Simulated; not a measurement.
ZrO2: computed property card

ZrO2:
```
ZrO2
1.0
    5.25661     0.00000     0.00000
    0.00000     5.05004     0.00000
    0.00000     0.00000     5.07030
Zr O
4 8
Direct
  0.03135   0.26722   0.24732
  0.96865   0.73278   0.74732
  0.53135   0.73278   0.24732
  0.46865   0.26722   0.74732
  0.36716   0.07004   0.10867
  0.63284   0.92996   0.60867
  0.86716   0.92996   0.10867
  0.13284   0.07004   0.60867
  0.23205   0.53819   0.00001
  0.76795   0.46181   0.50001
  0.73205   0.46181   0.00001
  0.26795   0.53819   0.50001
```

Space group Pca2_1 (No. 29); conventional cell a = 5.2566 Å, b = 5.0500 Å, c = 5.0703 Å, α = β = γ = 90.00°.

Method: DFT-PBEsol with PAW potentials. Structure relaxed to zero pressure with the same functional. Other levels are named where they apply.

**Cell and energy**

```json
{
  "volume_per_atom": "11.22 Å³",
  "density": "6.08 g/cm³",
  "Formation energy from the elements (no fitted shifts)": "-3.46 eV/atom"
}
```

**Electronic structure**

```json
{
  "band_gap": "3.86 eV (indirect)",
  "valence_band_maximum": "at Γ",
  "conduction_band_minimum": "off the standard path, at k = (0.255, 0.417, 0.375) in fractions of the reciprocal vectors",
  "smallest_direct_gap_on_the_standard_path": "3.97 eV",
  "electron_effective_mass": "1.2, 2.1, 3.3 mₑ (principal values)",
  "hole_effective_mass": "1.0 along x, 1.9 along z (mₑ)",
  "HSE06 gap on the PBEsol cell": "5.54 eV",
  "Gap with spin–orbit coupling": "3.84 eV"
}
```

The cell was relaxed with PBEsol under the symmetry of its start. No spin polarisation was allowed. The references are the lowest solids computed at this level, not always the standard phases (solids in place of the gases). Spin–orbit coupling is left out wherever it is not named.

Potentials: the later of the program's two PAW sets.
